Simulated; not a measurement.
Relaxed Mg₂Ge (anti-fluorite):

```
Mg2Ge
1.0
    0.00000     3.21062     3.21062
    3.21062     0.00000     3.21062
    3.21062     3.21062     0.00000
Ge Mg
1 2
Direct
  0.00000   0.00000   0.00000
  0.25000   0.25000   0.25000
  0.75000   0.75000   0.75000
```

In this cell atom 3 (Mg, nearest neighbour Ge at 2.780 Å; its periodic images, 4.5 Å or more away, move with it) is moved by s along Cartesian x, unit vector (1.000, 0.000, 0.000); all other atoms and the cell stay fixed.

These are PBE (plane waves to 420 eV, PAW, scalar-relativistic) values and carry that method's errors. k mesh 7×7×7 (Γ-centred), Fermi-Dirac smearing 0.05 eV. E stands for the smeared free energy. As the smearing reaches across the gap at some points, energies and forces of such displacements shift with the k mesh and the smearing. Mg2Ge was relaxed with its symmetry unable to fall. ΔE is measured from the undisplaced structure. The last digit holds for this mesh only.

```csv
s (Å),ΔE (meV/cell)
-0.560,withheld
-0.448,402.3
-0.336,223.2
-0.224,98.4
-0.112,24.5
0.000,0.0
0.112,24.5
0.224,98.4
0.336,223.2
0.448,402.3
0.560,withheld
```

**Question.** Fit an even polynomial form (powers 2, 4) to the given rows and predict ΔE at s = -0.560.

**Answer.** Least squares on the 9 given rows: ΔE = (1944)·s² + (301.1)·s⁴, in meV/cell with s in Å; root-mean-square residual 0.08 meV/cell. At -0.560 the fit gives 639.3 meV/cell; the calculation gives 640.9 meV/cell, so the extrapolation is off by -1.6 (-0.2 %). The quadratic term alone would give 609.6 meV/cell.

(For displaced atoms, the force is minus the slope of the energy, and its curvature is a force constant, which sets phonon frequencies.)
